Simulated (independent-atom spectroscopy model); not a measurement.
**Tl₆SCl₄: X-ray fluorescence**

Material: Tl₆SCl₄, density 6.922 g/cm³ (from a DFT-relaxed cell). Simulated primary fluorescence of a thick homogeneous sample (Sherman equation, xraylib cascade cross sections); no secondary enhancement or detector response. Only a fixed set of main lines is modelled (Kα, Kβ; from Sc Lℓ, Lη, Lα, Lβ1-4,6,15, Lγ1-3; from Gd Mα and Mβ, which are rough), and Siegbahn partners within 80 eV are merged at their weighted mean. Lines under 1 keV or 0.3 % are left out.

Conditions: 40 keV photons, incidence 60°, take-off 40° from the surface.

| energy (keV) | assignment | relative intensity | depth (μm) |
| --- | --- | --- | --- |
| 2.270 | Tl Mα1,2 | 2.3 | 1.1 |
| 2.362 | Tl Mβ | 1.5 | 1.2 |
| 8.953 | Tl Lℓ | 4.2 | 5.7 |
| 10.172 | Tl Lα2 | 11.1 | 7.6 |
| 10.268 | Tl Lα1 | 100.0 | 7.8 |
| 10.994 | Tl Lη | 2.0 | 9.2 |
| 11.812 | Tl Lβ6 | 2.0 | 11 |
| 11.931 | Tl Lβ4 | 13.8 | 11 |
| 12.213 | Tl Lβ1 | 92.9 | 12 |
| 12.269 | Tl Lβ2,15 | 31.9 | 12 |
| 12.390 | Tl Lβ3 | 16.7 | 12 |
| 14.291 | Tl Lγ1 | 12.6 | 7.8 |
| 14.625 | Tl Lγ2 | 2.6 | 8.3 |
| 14.738 | Tl Lγ3 | 2.4 | 6.3 |

The depth is the 1/e sampling depth of each line in this geometry.

No peak is listed for S, Cl: its lines are not excited, lie outside the range or fall under the cut.
